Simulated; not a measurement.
EuSi₂Pt, single run

Input:

```yaml
crystal:
  lattice:
    - [4.27830231, 0.0, 0.0]
    - [2.13915115, -8.34009579, 0.0]
    - [0.0, 0.0, -4.22841551]
  atoms:
    - { symbol: Eu, position: [0.107, 0.786, 0.75], spin: 6.7 }
    - { symbol: Eu, position: [0.893, 0.214, 0.25], spin: -6.7 }
    - { symbol: Pt, position: [0.316, 0.368, 0.75] }
    - { symbol: Pt, position: [0.684, 0.632, 0.25] }
    - { symbol: Si, position: [0.749, 0.502, 0.75] }
    - { symbol: Si, position: [0.251, 0.498, 0.25] }
    - { symbol: Si, position: [0.457, 0.086, 0.75] }
    - { symbol: Si, position: [0.543, 0.914, 0.25] }
kpoints:
  mp_grid: { grid: [4, 4, 4], shift: [0, 0, 0] }
magnetization:
  spin_polarized: true
scf:
  occupations: { method: methfessel_paxton, width: 0.1 }
  convergence: { dr2_threshold: 1.0e-05 }
hamiltonian:
  pseudopotentials: { kind: paw }
  xc: r2scan
  hubbard: { sites: [{ species: Pt, l: d, u_eff: 2.0 }], double_counting: amf }
basis:
  ecutwfc: 500
output:
  forces: true
  stress: true
  eigenvalues: true
```

Run with:

```bash
dft run input.yaml --threads 1 --pin off --max-ram 2560MiB --backend cpu --events-out ev --progress --plain --runs-dir out
```

Origin of the cell: a known structure type with other elements, at an estimated volume, so it need not be a known compound.

Output (shortened):

```
Warning: scf.convergence.dr2_threshold = 1e-5 eV is looser than this run's default, which is 1e-7 eV or tighter. The error in the forces grows as the threshold's square root, so leave the key […]
Warning: output.stress: scf.convergence.dr2_threshold = 1e-5 eV is looser than the 8e-10 eV advised for a printed stress (1e-10 eV for each atom of the cell: 8). What an SCF threshold leaves […]
Eu: projections on atomic orbitals take those of the free atom [Kr 4d10] 4f7 5s2 5p6 5d0 6s2, of charge +0.00 (hamiltonian.pseudopotentials.projection_atoms); the dataset's partial waves leav […]
Pt: projections on atomic orbitals take those of the free atom [Kr 4d10 4f14] 5s2 5p6 5d9 6s1, of charge +0.00 (hamiltonian.pseudopotentials.projection_atoms); the dataset's partial waves lea […]
Si: projections on atomic orbitals take those of the free atom [Ne] 3s2 3p2, of charge +0.00 (hamiltonian.pseudopotentials.projection_atoms); the dataset's partial waves leave at most 6.1e-8 […]
Pseudopotentials: kind: paw
Pseudopotential: Eu, paw, valence charge 17, recommended cutoff 500 eV (meta_gga), Eu.paw
Pseudopotential: Pt, paw, valence charge 18, recommended cutoff 500 eV (meta_gga), Pt.paw
Pseudopotential: Si, paw, valence charge 4, recommended cutoff 500 eV (meta_gga), Si.paw
Functional definition: r2SCAN
  exchange = r2scan_x(k0 = k0, k1 = k1, a1 = a1)
[… 19 lines left out …]
Starting moments: Σ|m| = 13.4 μB on 2 of 8 sites
Starting magnetic order: antiferromagnet; an inversion exchanges its spin sublattices: spin-degenerate at every k-point
Functional: x = r2scan, c = r2scan; τ floored in thin density (d = 2e-4 eV/Å³)
SCF iter   1: F=—  HF=-45190.590058 eV  Δρ=2.13e-1  dr2=1.51e1  dr2_τ=6.26e-1  dr2_m=6.01e1  M=0.000 μB ∫|m|=14.948 μB  defer=36
SCF iter   2: F=—  HF=-45173.526931 eV  S|Δr|=    0.00e0  Δρ=2.28e-2  dr2=1.91e0  dr2_τ=1.77e-1  dr2_m=2.11e-1  M=-0.000 μB ∫|m|=13.878 μB  defer=452  κ⁻¹=1.0e0(r=1)
SCF iter   3: F=—  HF=-45183.965408 eV  S|Δr|=    0.00e0  Δρ=3.20e-2  dr2=2.17e0  dr2_τ=1.87e-2  dr2_m=8.67e-1  M=0.000 μB ∫|m|=14.455 μB  defer=458  κ⁻¹=1.2e-1(r=2)
SCF iter   4: F=—  HF=-45189.681423 eV  S|Δr|=    0.00e0  Δρ=8.60e-3  dr2=2.76e-1  dr2_τ=1.18e-2  dr2_m=8.92e-3  M=0.000 μB ∫|m|=14.055 μB  defer=458  κ⁻¹=1.1e-3(r=3)
[… 10 lines left out …]
SCF iter  15: F=—  HF=-45197.600474 eV  S|Δr|=    0.00e0  Δρ=1.12e-4  dr2=6.08e-5  dr2_τ=8.10e-7  dr2_m=4.17e-6  M=0.000 μB ∫|m|=13.886 μB  defer=448  κ⁻¹=9.9e-6(r=7)
SCF iter  16: F=—  HF=-45197.601801 eV  S|Δr|=    0.00e0  Δρ=7.58e-5  dr2=9.77e-6  dr2_τ=1.74e-7  dr2_m=4.70e-6  M=0.000 μB ∫|m|=13.889 μB  κ⁻¹=2.2e-6(r=8)
SCF iter  17: F=—  HF=-45197.601861 eV  S|Δr|=    0.00e0  Δρ=3.59e-5  dr2=2.63e-6  dr2_τ=3.75e-8  dr2_m=8.01e-7  M=0.000 μB ∫|m|=13.889 μB  κ⁻¹=7.1e-7(r=8)
SCF iter  18: F=-45197.601877 eV  HF=-45197.601871 eV  S|Δr|=    0.00e0  Δρ=2.56e-5  dr2=4.61e-7  dr2_τ=1.83e-8  dr2_m=5.40e-7  M=0.000 μB ∫|m|=13.888 μB
SCF 1 converged in 18 iterations: F = -45197.601877 eV  dr2 = 4.61e-7
this state was not tested for a lower state beside it, because cold or Methfessel-Paxton smearing, or corrected tetrahedra, fill the levels in a way that the test cannot read (fill_not_monotonic; see scf.lower_state_search)
SCF converged after 18 iterations
Magnetization: 0.0000 μB (43.0000 up, 43.0000 down)
Absolute magnetization: 13.8918 μB (∫|ρ↑−ρ↓|, with the PAW one-centre terms)
Spin contamination: 6.8429 ħ² per cell (⟨S²⟩ above its minimum at these occupations)
Per-site moments (μB) at R_I (Å): [(6.677429, 1.316481), (-6.677386, 1.316481), (0.000954, 0.970162), (-0.000949, 0.970162), (0.001869, 0.980101), (-0.001869, 0.980101), (0.010820, 0.970162), (-0.010821, 0.970162)]
[… 31 lines left out …]
  atom   5  Si     0.000000     0.191496     0.000000
  atom   6  Si    -0.000000    -0.191519    -0.000000
  atom   7  Si     0.000000     1.095748    -0.000000
  atom   8  Si    -0.000000    -1.095717     0.000000
  max |Σ_I F_I| component: 3.86e-6 eV/Å
--- Stress (GPa, compression-positive) ---
        5.123618      -0.000000       0.000000
       -0.000000       2.404572       0.000000
        0.000000       0.000000       3.568923
  P = ⅓ Tr σ = 3.6990 GPa (36.990 kbar)
Occupation matrices written to <dir>
```

Caveats: no spin-orbit coupling, though heavy elements are present; one start, so the magnetic state may not be the lowest; settings drawn outside the advised range, so the result may not be the system's; the SCF threshold is loose for forces; the SCF threshold is looser than advised for a stress; the k mesh is coarse if the cell is a metal.

The run took 160 s of wall time on 1 CPU thread(s) of a shared host, from the program's own first density.
